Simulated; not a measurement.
**CdSe, first-principles data**

CdSe:
```cif
data_CdSe
_chemical_formula_sum 'Cd1 Se1'
_space_group_name_H-M_alt 'P 1'
_space_group_IT_number 1
_cell_length_a 4.02036
_cell_length_b 4.02036
_cell_length_c 4.02036
_cell_angle_alpha 59.999
_cell_angle_beta 59.999
_cell_angle_gamma 59.999
loop_
_space_group_symop_operation_xyz
  'x, y, z'
loop_
_atom_site_label
_atom_site_type_symbol
_atom_site_fract_x
_atom_site_fract_y
_atom_site_fract_z
_atom_site_occupancy
Cd1 Cd 0.24996 0.24996 0.24996 1
Se1 Se 0.75004 0.75004 0.75004 1
```

Space group Fm-3m (No. 225), rock salt; conventional cell a = 5.6856 Å, b = 5.6856 Å, c = 5.6856 Å, α = 90.00°, β = 90.00°, γ = 90.00°.

Method: r²SCAN in a plane-wave PAW code. Structure relaxed to zero pressure with the same functional. Other levels are named where they apply.

Cell and energy:

| Quantity | Result |
|---|---|
| Volume per atom | 22.97 Å³ |
| Density | 6.92 g/cm³ |
| Formation energy from the elements (no fitted shifts) | -64 kJ/mol-atom |

Electronic structure:

| Item | Value |
|---|---|
| Electronic character | no gap, with almost no states at the Fermi level (zero-gap or semimetallic) |
| Density of states at the Fermi level | 0.01 states/eV per atom (mean over ±0.08 eV) |
| HSE06 gap on the r²SCAN cell | 0.39 eV (a hybrid on a coarse mesh can open a false gap in a semimetal) |
| Gap with spin–orbit coupling | none (metallic) |
| Z2 indices of the occupied bands with spin–orbit coupling | 0;(000) |

Mechanics:

| Item | Result |
|---|---|
| Bulk modulus (Birch–Murnaghan fit) | 69.7 GPa |
| Pressure derivative B′ | 4.7 |

Phonons:

| Quantity | Result |
|---|---|
| Highest zone-centre frequency | 92 cm⁻¹ |
| Zone-centre stability | no imaginary mode at Γ |

Charges:

| Item | Value |
|---|---|
| Bader charges | Cd +0.92, Se -0.92 e |

This is a known high-pressure phase of the composition, computed here at zero pressure and temperature. The r²SCAN relaxation kept the symmetry of its start. As this level gives no gap, phonon frequencies hold no LO–TO term and depend on the k-mesh and smearing (Fermi–Dirac, 0.1 eV here). Point labels and valley counts follow the cell and symmetry of the run, lower than the named group. The references are the lowest solids computed at this level, not always the standard phases. Spin–orbit coupling is left out wherever it is not named.

Potentials: the later of the program's two PAW sets.
